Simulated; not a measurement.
AlN in space group P6_3mc (No. 186; Al on 2a, Al on 2b, N on 2a, N on 2b) at seven volumes, HSE06 in a plane-wave PAW code, shape and atoms relaxed at each. One row is withheld.

| V (Å³/atom) | P (GPa) | gap on the k-mesh (eV) |
|---|---|---|
| 9.454 | 23.88 | 5.45 |
| 9.766 | 14.73 | 5.41 |
| 10.077 | 6.82 | 5.36 |
| 10.389 | -0.03 | 5.31 |
| 10.701 | -5.95 | 5.26 |
| 11.012 | -11.09 | 5.05 |
| 11.324 | ? | ? |

**Question.** Fit the shown pressures and predict the withheld one.

**Answer.** P = (3/2)B₀(x^(7/2) − x^(5/2))[1 + (3/4)(B′ − 4)(x − 1)] with x = (V₀/V)^(2/3). Least squares on the six rows gives V₀ = 10.388 Å³/atom, B₀ = 212 GPa, B′ = 3.78. At V = 11.324, x = 0.9441 and P = -15.54 GPa. The run itself gave -15.52 GPa.

**Question.** Do the same for the gap.

**Answer.** A parabola in y = ln(V/V₀) gives E_g = 5.31 + (-2.9)y + (-17)y² eV; at y = 0.0863 that is 4.93 eV. The run gave 4.79 eV, so one smooth curve does not hold; the edges may move to other bands or points.

The cell is a constructed one: a structure type filled with these elements. Its sites differ from those of the usual phase in this space group: another stacking or structure type. The HSE06 relaxation kept the symmetry of its start; its stability against distortions is not shown here.

Potentials: the later of the program's two PAW sets.
